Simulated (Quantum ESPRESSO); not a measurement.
Field gradients of CaCl$_{2}$ from PBE PAW (JTH datasets; density from pw.x of a modified build of Quantum ESPRESSO, gradients reconstructed from it by a script), 25 Ha, k-mesh 4×4×6 through Γ:

```
CaCl2
1.0
    6.31136     0.00000     0.00000
    0.00000     6.46567     0.00000
    0.00000     0.00000     4.17879
Ca Cl
2 4
Cartesian
  3.15568   3.23284   2.08940
  0.00000   0.00000   0.00000
  4.93479   1.13369   2.08940
  1.37657   5.33198   2.08940
  1.77911   2.09914   0.00000
  4.53225   4.36653   0.00000
```
The geometry is a computed Materials Project entry, not a measured one. It is CaCl2 in Pnnm; whether this form has been observed was not checked. Stability against distortions was not tested.

Vzz is the sum of three terms, each taken along its main axis: the smooth valence density, the ions (nucleus and frozen core) with the augmentation charges of all other spheres, and the all-electron minus smooth density in the atom's own sphere. The split hangs on the datasets.  Cores are frozen. Against all-electron runs on small test molecules, this scheme's |Vzz| missed by −3 to −9 % on Cl. Ca had no test against all-electron runs.

| site | smooth valence density | ions and other spheres | own sphere | Vzz (a.u.) |
|---|---|---|---|---|
| Ca (atoms 1, 2) | -0.072 | 0.073 | [?] | [?] |
| Cl (atoms 3, 4, 5, 6) | 0.150 | -0.180 | [?] | [?] |

**Question.** Fill in the missing entries.

**Answer.** 
- Ca (atoms 1, 2), own sphere: -0.089
- Ca (atoms 1, 2), Vzz (a.u.): -0.088
- Cl (atoms 3, 4, 5, 6), own sphere: -0.490
- Cl (atoms 3, 4, 5, 6), Vzz (a.u.): -0.521
